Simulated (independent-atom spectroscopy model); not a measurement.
Simulated survey. Each area is atoms × Dirac-Hartree-Slater cross section × dipole angular factor (unpolarised light) × TPP-2M mean free path, with flat transmission and tabulated elemental binding energies, so there are no chemical shifts. The TPP-2M gap parameter is set to 0, which shortens the paths if the solid is an insulator. Listed are full shells bound by more than 14 eV, with kinetic energy above 150 eV and area above 1 % of the strongest (a doublet is listed only if both partners pass the cuts on binding and kinetic energy, and then whole if its stronger partner passes 1 %); Auger lines and the 2s levels of N, O and F are left out, and shallow levels are bands in real solids. Conditions: photon energy 1486.7 eV, 90° between source and analyser; density 4.285 g/cm³.

Question: Which composition gives this spectrum?

```
binding energy (eV)  relative intensity
               18.3                 1.3
               22.7                 1.5
               34.8                 1.2
               42.2                 4.3
               74.1                 2.4
               77.5                21.9
               79.8                15.2
              161.3                18.4
              172.4                 9.0
              232.3                 7.8
              294.6                 8.1
              297.3                 4.1
              378.6                 7.7
              574.1                19.6
              583.8                10.1
              685.4                68.5
              696.0                10.2
              726.6               100.0
              740.5                68.0
             1003.0                37.7
             1071.0                15.7
             1211.0                 9.4
```

In this model the signal per atom, relative to the largest, is 0.161 for the peak at 294.6, 1.00 for the peak at 726.6, 0.393 for the peak at 574.1, 0.228 for the peak at 685.4.

A. Cs₂KCr₂F₁₂
B. Cs₂K₃Cr₃F₇
C. Cs₂K₃CrF₆
D. Cs₂KCrF₆

Answer: D. Assignments: 18.3 K 3p, 22.7 Cs 5s, 34.8 K 3s, 42.2 Cr 3p, 74.1 Cr 3s, 77.5 Cs 4d5/2, 79.8 Cs 4d3/2, 161.3 Cs 4p3/2, 172.4 Cs 4p1/2, 232.3 Cs 4s, 294.6 K 2p3/2, 297.3 K 2p1/2, 378.6 K 2s, 574.1 Cr 2p3/2, 583.8 Cr 2p1/2, 685.4 F 1s, 696.0 Cr 2s, 726.6 Cs 3d5/2, 740.5 Cs 3d3/2, 1003.0 Cs 3p3/2, 1071.0 Cs 3p1/2, 1211.0 Cs 3s. Intensity over signal per atom gives K 8.1/0.161 ≈ 50, Cs 100.0/1.00 ≈ 100, Cr 19.6/0.393 ≈ 50, F 68.5/0.228 ≈ 300, in the ratio 1 : 2 : 1 : 6.
